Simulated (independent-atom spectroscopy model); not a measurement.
## X-ray reflectivity of Hf / GaN

Calculated: specular X-ray reflectivity by Parratt recursion with Névot-Croce roughness and Henke factors; no beam divergence or background; θ is the grazing angle of incidence, not 2θ. Photon energy 8047.8 eV; layers from the top.

```
layer  density (g/cm³)  thickness (nm)  roughness of its top (nm)
   Hf            12.46            27.3                        0.2
  GaN             6.15       substrate                       0.36
```

| θ (°) | log₁₀ R |
| --- | --- |
| 0.09 | -0.01 |
| 0.13 | -0.02 |
| 0.17 | -0.03 |
| 0.21 | -0.04 |
| 0.25 | -0.05 |
| 0.29 | -0.06 |
| 0.33 | -0.08 |
| 0.37 | -0.11 |
| 0.41 | -0.17 |
| 0.45 | -0.44 |
| 0.49 | -0.76 |
| 0.53 | -1.16 |
| 0.57 | -1.31 |
| 0.61 | -1.33 |
| 0.65 | -1.88 |
| 0.69 | -1.72 |
| 0.73 | -1.73 |
| 0.77 | -2.22 |
| 0.81 | -2.19 |
| 0.85 | -2.02 |
| 0.89 | -2.33 |
| 0.93 | -2.69 |
| 0.97 | -2.37 |
| 1.01 | -2.40 |
| 1.05 | -2.86 |
| 1.09 | -2.86 |
| 1.13 | -2.60 |
| 1.17 | -2.77 |
| 1.21 | -3.23 |
| 1.25 | -3.01 |
| 1.29 | -2.85 |
| 1.33 | -3.10 |
| 1.37 | -3.49 |
| 1.41 | -3.18 |
| 1.45 | -3.08 |
| 1.49 | -3.39 |
| 1.53 | -3.68 |
| 1.57 | -3.35 |
| 1.61 | -3.31 |
| 1.65 | -3.64 |
| 1.69 | -3.84 |
| 1.73 | -3.52 |
| 1.77 | -3.51 |
| 1.81 | -3.86 |
| 1.85 | -3.98 |
| 1.89 | -3.69 |
| 1.93 | -3.71 |
| 1.97 | -4.05 |
| 2.01 | -4.12 |
| 2.05 | -3.85 |

The reflectivity stays below one half from 0.45° on. Away from its ends the grid shows 10 minima deeper than 0.02 in log₁₀ R, and log₁₀ R is -3.9 at 2.05°.
